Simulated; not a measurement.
Question: Free-standing sheets of As, P-4m2 layer (a square array of separate As4 tetrahedra, not a bonded sheet) and SnC2, buckled pentagonal (penta-graphene)-type layer are relaxed with PBE (plane waves, PAW). Aligned at the vacuum level, what band offsets and what type of junction result?

Answer: As: VBM -5.73, CBM -2.66 eV; SnC2: VBM -4.10, CBM -3.35 eV. Valence offset 1.63 eV (SnC2 higher), conduction offset 0.70 eV (SnC2 lower): type I (straddling).

Natural alignment of Kohn–Sham levels: no interface dipole, strain or quasiparticle shift.

All cells were relaxed under the symmetry of their starts (and spin orders); stability against distortions was not tested throughout. Spin–orbit coupling is left out wherever it is not named. Constructed layers (a layer type filled with these elements): As, P-4m2 layer; SnC2, buckled pentagonal (penta-graphene)-type layer.

Potentials: the later of the program's two PAW sets.

Edges and masses are those of Kohn–Sham bands, whose gap is no quasiparticle gap.
